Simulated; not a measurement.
Li3In2:
```cif
data_In6Li9
_chemical_formula_sum 'Li9 In6'
_space_group_name_H-M_alt 'R-3m :H'
_space_group_IT_number 166
_space_group_name_Hall '-R 3 2"'
_cell_length_a 4.77135
_cell_length_b 4.77135
_cell_length_c 14.65971
_cell_angle_alpha 90.000
_cell_angle_beta 90.000
_cell_angle_gamma 120.000
loop_
_atom_site_label
_atom_site_type_symbol
_atom_site_symmetry_multiplicity
_atom_site_Wyckoff_symbol
_atom_site_fract_x
_atom_site_fract_y
_atom_site_fract_z
_atom_site_occupancy
Li1 Li 6 c 0.00000 0.00000 0.40435 1
Li2 Li 3 a 0.00000 0.00000 0.00000 1
In1 In 6 c 0.00000 0.00000 0.20841 1
```
(The calculation used a cell of 5 atoms; values per cell refer to that cell.)

Relaxed at zero pressure with plane-wave PAW PBE.

**Question.** The volume is lowered by 9 % and shape and atoms relax at that volume. What pressure results, and how do the axes share the change?

**Answer.** 3.6 GPa; a -2.9 %, b -2.9 %, c -3.4 %; the energy rises by 18 meV/atom.

**Question.** Give the new structure.

**Answer.** 
Space group R-3m, hexagonal axes (No. 166); a = b = 4.631 Å, c = 14.159 Å, α = β = 90.00°, γ = 120.00°

```
atom  site  symmetry       x       y       z
----  ----  --------  ------  ------  ------
Li      6c        3m  0.0000  0.0000  0.4051
Li      3a       -3m  0.0000  0.0000  0.0000
In      6c        3m  0.0000  0.0000  0.2100
```

The phase is kept; no other phase was compared at this pressure.

The first step of the workflow began from a Materials Project structure, measured or hypothetical; the Crystallography Open Database files this formula in space group No. 166, but the cells were not matched. Whether it is the stable phase at ambient conditions was not checked. The PBE relaxation kept the symmetry of its start; of distortions, only those at the zone centre were tested. Axis ratios of metals converge slowly with the k-mesh, so a and c are less sure than the volume.

Potentials: the later of the program's two PAW sets.
